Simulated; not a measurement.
Values for one crystal, relaxed and computed with PBEsol (plane waves, PAW); other levels are named.

```yaml
volume_per_atom: 17.79 Å³
electronic_character: metallic (no gap)
Pressure derivative B′: 5.1
mechanical_stability: unstable (C has a negative eigenvalue)
Bulk modulus (Birch–Murnaghan fit): 59.3 GPa
highest_zone_centre_frequency: 161 cm⁻¹
zone_centre_stability: no imaginary mode at Γ
```

Question: Which of these materials gives this?
(A) Ga, hcp (Mg type)
(B) Co, hcp (Mg type)
(C) Mg, hcp (Mg type)
(D) Zr, hcp (Mg type)

Answer: A, Ga, hcp (Mg type)

Space group P6_3/mmc (hcp (Mg type)). The start of the workflow was typed in or built on a structure type; neither database checked (COD, Materials Project) lists it. It is not the phase usual at ambient conditions (space group No. 64). The PBEsol relaxation kept the symmetry of its start. As this level gives no gap, phonon frequencies hold no LO–TO term and depend on the k-mesh and smearing (Fermi–Dirac, 0.1 eV here). On the denser mesh and wider smearing of the elastic run this cell carries a stress of 0.3 GPa. Spin–orbit coupling is left out wherever it is not named.

Potentials: the earlier of the program's two PAW sets. The files were generated under PBE; for other functionals the program regenerates the frozen cores, and for LDA and PBEsol the local potential too.
